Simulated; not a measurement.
With plane-wave PAW PBE, HfTc in the CsCl type structure (Pm-3m) relaxes to a = 3.267 Å. Its formation energy from the elements is -0.44 eV/atom, with no fitted shifts.

Electronic character: metallic (no gap).

The bulk modulus is 186 GPa.

The workflow started from an entry of the Crystallography Open Database (COD). Its standing as an ambient phase is unchecked. Symmetry was held in the PBE relaxation; whether a distortion lowers the energy is not shown. No spin polarisation was allowed. The references are the lowest solids computed at this level, not always the standard phases. Spin–orbit coupling is left out wherever it is not named.

Potentials: the later of the program's two PAW sets.
